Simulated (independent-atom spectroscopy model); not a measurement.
## LiMnF₅: X-ray fluorescence

Material: LiMnF₅, density 3.259 g/cm³ (from a DFT-relaxed cell). Calculated with the Sherman equation for a thick sample under monochromatic light: primary fluorescence only, ideal detector. Only a fixed set of main lines is modelled (Kα, Kβ; from Sc Lℓ, Lη, Lα, Lβ1-4,6,15, Lγ1-3; from Gd Mα and Mβ, which are rough), and Siegbahn partners within 80 eV are merged at their weighted mean. Lines under 1 keV or 0.3 % are left out.

Input settings:

```yaml
task: "xrf"
elements: ["Li", "Mn", "F"]
counts: [1, 1, 5]
density: 3.259   # g/cm^3
photon_energy: 22.163   # keV
incidence_angle: 60   # deg
take_off_angle: 40   # deg
```

Conditions: 22.163 keV photons, incidence 60°, take-off 40° from the surface.

| energy (keV) | assignment | relative intensity | depth (μm) |
| --- | --- | --- | --- |
| 5.895 | Mn Kα1,2 | 100.0 | 35 |
| 6.490 | Mn Kβ1,3 | 17.2 | 45 |

The depth is the 1/e sampling depth of each line in this geometry.

No peak is listed for Li, F: its lines are not excited, lie outside the range or fall under the cut.
